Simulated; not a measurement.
Energy landscape near a SbPd structure

The calculation used an electronic-structure code, DFT PBE, scalar-relativistic, plane waves, PAW.

Cutoff 420 eV; k points 12×12×8 on the computed 4-atom cell (Γ-centred); Gaussian smearing, width 0.10 eV; no spin polarisation.

Reference cell:

```
Sb Pd
1.0
     4.07000    0.00000    0.00000
    -2.03500    3.52472    0.00000
     0.00000    0.00000    5.58200
Sb Pd
2 2
Direct
  0.33333 0.66667 0.25000
  0.66667 0.33333 0.75000
  0.00000 0.00000 0.00000
  0.00000 0.00000 0.50000
```

Each variant moves atoms of this cell by the vectors given, if any (Å), and then applies a symmetric strain (tensor components, Cartesian axes). The reference cell isn't relaxed at this level. Energies are per atom at zero smearing, counted from the lowest variant. Pressure is positive in compression.

1. no strain; moves: Sb2 (0.150, 0.000, 0.000)
2. no strain; moves: Sb2 (-0.051, 0.046, -0.058)
3. strain (xx yy zz yz xz xy, %) 3.02 3.02 0.02 0.00 0.00 0.00; moves: Sb1 (0.000, 0.000, -0.100); Sb2 (0.000, 0.000, -0.100); Pd3 (0.000, 0.000, 0.100); Pd4 (0.000, 0.000, 0.100)
4. strain (xx yy zz yz xz xy, %) 1.06 1.06 7.06 0.00 0.00 0.00

| result | ΔE (meV/atom) | P (GPa) | largest force (eV/Å) |
| --- | --- | --- | --- |
| A | 23.6 | 7.16 | 1.11 |
| B | 9.7 | 6.72 | 0.58 |
| C | 11.1 | 0.46 | 0.52 |
| D | 0.0 | -3.08 | 0.00 |

Problem. Which variant gave which result?

Solution. A is 1, B is 2, C is 3, D is 4. 

Timing: 4 timed runs behind this (PBE single point; inputs of 4 atoms) needed 6.7 to 64 s of wall time each, on one thread (processor not recorded). The program was a development build.
